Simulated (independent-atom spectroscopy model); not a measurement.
**Al₄Cu₁₅: photoelectron survey**

Material: Al₄Cu₁₅, density 7.33 g/cm³ (from a DFT-relaxed cell). Simulated survey. Each area is atoms × Dirac-Hartree-Slater cross section × dipole angular factor (unpolarised light) × TPP-2M mean free path, with flat transmission and tabulated elemental binding energies, so there are no chemical shifts. The TPP-2M gap parameter is set to 0, which shortens the paths if the solid is an insulator. At this photon energy non-dipole terms are ignored and TPP-2M is extrapolated. Listed are full shells bound by more than 14 eV, with kinetic energy above 150 eV and area above 1 % of the strongest (a doublet is listed only if both partners pass the cuts on binding and kinetic energy, and then whole if its stronger partner passes 1 %); Auger lines and the 2s levels of N, O and F are left out, and shallow levels are bands in real solids.

Input settings:

```yaml
task: "xps"
elements: ["Al", "Cu"]
counts: [4, 15]
density: 7.33   # g/cm^3
photon_energy: 9251.7   # eV
source_analyser_angle: 45   # deg
valence_electrons: 177
tpp_gap_parameter: 0.0   # eV
```

Conditions: photon energy 9251.7 eV, 45° between source and analyser.

```csv
binding energy (eV),assignment,relative intensity
75.1,Cu 3p3/2,7.8
77.3,Cu 3p1/2,4.3
117.8,Al 2s,1.3
122.5,Cu 3s,15.0
932.7,Cu 2p3/2,55.8
952.3,Cu 2p1/2,30.4
1096.7,Cu 2s,94.3
1559.0,Al 1s,18.3
8979.0,Cu 1s,100.0
```
